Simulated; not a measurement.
**Question.** Each is relaxed and computed with r²SCAN (plane waves, PAW). Which is the only one with a gap?
A. TiC, rock salt
B. YSiNi, Pnma (Y on 4c, Si on 4c, Ni on 4c)
C. Y3GaC, anti-perovskite
D. SiC, zinc blende

**Answer.** D, SiC, zinc blende. SiC: gap 1.71 eV (indirect); YSiNi: metal; Y3GaC: metal; TiC: metal. Standing as an ambient phase not checked: YSiNi, Pnma (Y on 4c, Si on 4c, Ni on 4c); Y3GaC, anti-perovskite. Perhaps ordered models of mixed-site phases: YSiNi, Pnma (Y on 4c, Si on 4c, Ni on 4c). All cells were relaxed under the symmetry of their starts (and spin orders); stability against distortions was not tested throughout. Rows with no word on spin ran without spin polarisation. Scalar-relativistic: spin–orbit coupling is off unless named, which matters more the heavier the elements.

Potentials: the earlier of the program's two PAW sets. The files were generated under PBE; for other functionals the program regenerates the frozen cores, and for LDA and PBEsol the local potential too.
